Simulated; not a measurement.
CuNi3N (anti-perovskite, space group No. 221), plane-wave PAW PBEsol, all energies at zero smearing, with the estimated change up to a 700 eV cutoff added, with one set of potentials and settings (totals compare only within such a set). Cell of 5 atoms (1 Cu, 3 Ni, 1 N): -24382.504 eV.

```csv
element,reference phase,E (eV/atom)
Cu,"Fm-3m, 1 atoms in the cell",-6588.7768
Ni,"Fm-3m, 1 atoms in the cell, spin-polarised",-5804.9762
N,"P2_13, 8 atoms in the cell",-378.4882
```

Formation energy per atom, worked out: (-24382.504 − 1×(-6588.7768) − 3×(-5804.9762) − 1×(-378.4882))/5 = -0.062 eV/atom (-6 kJ per mol of atoms), at 0 K, without zero-point energy or fitted corrections.

Space group Pm-3m (anti-perovskite). The first step of the workflow began from a Materials Project structure, measured or hypothetical; the Crystallography Open Database copy checked does not list it. Its standing as an ambient phase is unchecked. The PBEsol relaxation kept the symmetry of its start; whether a distortion lowers the energy is not shown. Magnetic state: ferromagnetic, the only order run, not a proven ground state. No Hubbard U is applied. The references are the lowest solids computed at this level, not always the standard phases (solids in place of the gases).

Potentials: the later of the program's two PAW sets.
